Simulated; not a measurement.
**RbSr3 under strains and displacements**

Method: DFT PBEsol, scalar-relativistic, plane waves, PAW.

Cutoff 420 eV; k points 6×6×6 on the computed 4-atom cell (Γ-centred); Gaussian smearing, width 0.10 eV; no spin polarisation.

Reference cell:

```xyz
4
Lattice="0.0000 4.9675 4.9675 4.9675 0.0000 4.9675 4.9675 4.9675 0.0000" Properties=species:S:1:pos:R:3 pbc="T T T"
Rb    0.0000    0.0000    0.0000
Sr    2.4838    2.4838    2.4838
Sr    7.4513    7.4513    7.4513
Sr    4.9675    4.9675    4.9675
```

Each variant moves atoms of this cell by the vectors given, if any (Å), and then applies a symmetric strain (tensor components, Cartesian axes). The reference cell isn't relaxed at this level. Energies are per atom at zero smearing, counted from the lowest variant. Pressure is positive in compression.

1. strain (xx yy zz yz xz xy, %) 0.39 6.39 6.39 0.00 0.00 0.00
2. no strain; moves: Sr2 (0.090, 0.000, 0.000)
3. strain (xx yy zz yz xz xy, %) 1.16 1.16 -0.34 0.00 0.00 0.00; moves: Rb1 (0.000, 0.000, 0.009); Sr2 (0.000, 0.000, 0.079); Sr3 (0.000, 0.000, 0.079); Sr4 (0.000, 0.000, -0.166)

```json
{"result": "A", "ΔE (meV/atom)": "47.9", "P (GPa)": "-1.25", "largest force (eV/Å)": "0.00"}
{"result": "B", "ΔE (meV/atom)": "0.0", "P (GPa)": "-0.48", "largest force (eV/Å)": "0.09"}
{"result": "C", "ΔE (meV/atom)": "12.6", "P (GPa)": "-0.58", "largest force (eV/Å)": "0.29"}
```

(1) Which variant gave which result?

## Answers

(1) A is 1, B is 2, C is 3. The pressure falls as the cell grows: from the smallest volume to the largest the variants are 2, 3, 1.

Cost: 3 timed runs behind this (PBEsol single point; inputs of 4 atoms) took 7.9 to 20 s of wall time each, on one thread (processor not recorded). The program was a development build.
